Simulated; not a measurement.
BeTe:
```cif
data_Be2Te2
_chemical_formula_sum 'Be2 Te2'
_space_group_name_H-M_alt 'P63/mmc'
_space_group_IT_number 194
_space_group_name_Hall '-P 6c 2c'
_cell_length_a 3.80127
_cell_length_b 3.80127
_cell_length_c 5.97750
_cell_angle_alpha 90.000
_cell_angle_beta 90.000
_cell_angle_gamma 120.000
loop_
_atom_site_label
_atom_site_type_symbol
_atom_site_symmetry_multiplicity
_atom_site_Wyckoff_symbol
_atom_site_fract_x
_atom_site_fract_y
_atom_site_fract_z
_atom_site_occupancy
Be1 Be 2 a 0.00000 0.00000 0.00000 1
Te1 Te 2 c 0.33333 0.66667 0.25000 1
```

Relaxed at zero pressure with DFT-PBEsol with PAW potentials.

The volume is raised by 6 % and shape and atoms relax at that volume. What pressure results, and how do the axes share the change?

-3.8 GPa; a 2.1 %, b 2.1 %, c 1.7 %; the energy rises by 14 meV/atom.

Give the new structure.


Space group P6₃/mmc (No. 194); a = 3.8803 Å, b = 3.8803 Å, c = 6.0806 Å, α = 90.00°, β = 90.00°, γ = 120.00°

| atom | site | symmetry | x | y | z |
|---|---|---|---|---|---|
| Be | 2a | -3m. | 0.0000 | 0.0000 | 0.0000 |
| Te | 2c | -6m2 | 0.3333 | 0.6667 | 0.2500 |

The phase is kept; no other phase was compared at this pressure.

Space group P6_3/mmc (NiAs type). This is a known high-pressure phase of the composition, computed here at zero pressure and temperature. Symmetry was held in the PBEsol relaxation. At this level the phase is dynamically unstable (imaginary phonons). Spin–orbit coupling is left out wherever it is not named.

Potentials: the earlier of the program's two PAW sets. The files were generated under PBE; for other functionals the program regenerates the frozen cores, and for LDA and PBEsol the local potential too.
